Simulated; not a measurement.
A starting guess for Si$_{2}$Os:

```xyz
6
Lattice="0.0000 4.0160 4.1537 2.3317 0.0000 4.1537 2.3317 4.0160 0.0000" Properties=species:S:1:pos:R:3 pbc="T T T"
Si     2.3317     5.3292     4.1537
Si     2.3317     2.7028     4.1537
Si     3.4976     4.7108     6.2305
Si     3.4976     7.3372     6.2305
Os     0.0000     0.0000     0.0000
Os     1.1659     2.0080     2.0768
```

Problem. What pressure and largest force component does plane-wave PAW PBE find here?

Solution. 10.5 GPa and 0.13 eV/Å.

Problem. Cell and atoms are relaxed under the start's symmetry. What changes?

Solution. The volume grows by 4.3 % and the energy changes by -197 meV/atom; space group Fddd. Structure at the end of this first relaxation, on a coarse k-mesh:
```xyz
6
Lattice="0.0000 3.8624 4.8236 2.1786 0.0000 4.8236 2.1786 3.8624 0.0000" Properties=species:S:1:pos:R:3 pbc="T T T"
Si     2.1786     5.1688     4.8236
Si     2.1786     2.5559     4.8236
Si     3.2679     4.4871     7.2354
Si     3.2679     7.0999     7.2354
Os     0.0000     0.0000     0.0000
Os     1.0893     1.9312     2.4118
```

A made-up cell: these elements were put on the sites of a structure type; neither database checked (COD, Materials Project) lists it. Its standing as an ambient phase is unchecked. Symmetry was held in the PBE relaxation; whether a distortion lowers the energy is not shown. No spin polarisation was allowed. Spin–orbit coupling is left out wherever it is not named.

Potentials: the earlier of the program's two PAW sets.
